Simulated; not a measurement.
System: SrTiO2F, 5 atoms in the cell.

Level of theory: PBE+U, plane waves, PAW datasets (generated soft set 1).

Cutoff 420 eV; k-mesh 2×2×2 Γ-centred; Fermi–Dirac smearing of 0.15 eV; starting moments Ti1 1 μB; U(eff) = 4 eV on Ti d (Dudarev, atomic projectors).

```
Ti Sr O F
1.0
     4.15025   -0.02857   -0.03182
    -0.02857    4.02732    0.02307
    -0.03182    0.02307    4.07436
Ti Sr O F
1 1 2 1
Cartesian
  3.0186 0.2705 2.0833
  5.0475 2.2742 4.0567
  5.0512 0.2795 2.0818
  2.9171 2.3803 2.0525
  2.9255 0.2671 4.1516
```

Forces on the other atoms:

```tsv
atom	Fx (eV/Å)	Fy (eV/Å)	Fz (eV/Å)
Sr2	0.141	0.057	0.030
O3	-0.052	0.356	0.156
O4	-0.002	-1.182	0.223
```

Task: What forces (eV/Å) act on F5 and Ti1, and what is the pressure?

Result: F5: (0.075, 0.208, -0.642); Ti1: (-0.161, 0.574, 0.215). The pressure is 0.49 GPa.

The stress includes the program's correction for the finite plane-wave basis.

The k-mesh is coarse, so these values belong to this mesh and can lie far from the converged ones. The cell is a model and need not be the structure known for this compound. With open shells the self-consistent state may not be the lowest one.
